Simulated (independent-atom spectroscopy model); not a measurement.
**X-ray reflectivity of Pd / C / W / Si**

Model calculation of the specular X-ray reflectivity by Parratt recursion with Névot-Croce roughness and Henke factors; no beam divergence or background; θ is the grazing angle of incidence, not 2θ. Photon energy 8047.8 eV; layers from the top.

```csv
layer,density (g/cm³),thickness (nm),roughness of its top (nm)
Pd,10.98,25.3,0.87
C,2.18,37.6,0.28
W,17.56,7.35,0.93
Si,2.33,substrate,0.3
```

| θ (°) | log₁₀ R |
| --- | --- |
| 0.06 | -0.01 |
| 0.07 | -0.01 |
| 0.08 | -0.01 |
| 0.09 | -0.02 |
| 0.1 | -0.02 |
| 0.11 | -0.02 |
| 0.12 | -0.02 |
| 0.13 | -0.02 |
| 0.14 | -0.03 |
| 0.15 | -0.03 |
| 0.16 | -0.03 |
| 0.17 | -0.03 |
| 0.18 | -0.04 |
| 0.19 | -0.04 |
| 0.2 | -0.04 |
| 0.21 | -0.04 |
| 0.22 | -0.05 |
| 0.23 | -0.05 |
| 0.24 | -0.05 |
| 0.25 | -0.05 |
| 0.26 | -0.06 |
| 0.27 | -0.06 |
| 0.28 | -0.06 |
| 0.29 | -0.07 |
| 0.3 | -0.07 |
| 0.31 | -0.08 |
| 0.32 | -0.08 |
| 0.33 | -0.09 |
| 0.34 | -0.09 |
| 0.35 | -0.10 |
| 0.36 | -0.11 |
| 0.37 | -0.12 |
| 0.38 | -0.13 |
| 0.39 | -0.14 |
| 0.4 | -0.16 |
| 0.41 | -0.18 |
| 0.42 | -0.20 |
| 0.43 | -0.25 |
| 0.44 | -0.31 |
| 0.45 | -0.33 |
| 0.46 | -0.48 |
| 0.47 | -0.77 |
| 0.48 | -1.03 |
| 0.49 | -0.75 |
| 0.5 | -0.61 |
| 0.51 | -0.73 |
| 0.52 | -1.34 |
| 0.53 | -1.19 |
| 0.54 | -0.73 |
| 0.55 | -0.78 |

The reflectivity stays below one half from 0.44° on. Away from its ends the grid shows 2 minima deeper than 0.02 in log₁₀ R, and log₁₀ R is -0.8 at 0.55°.
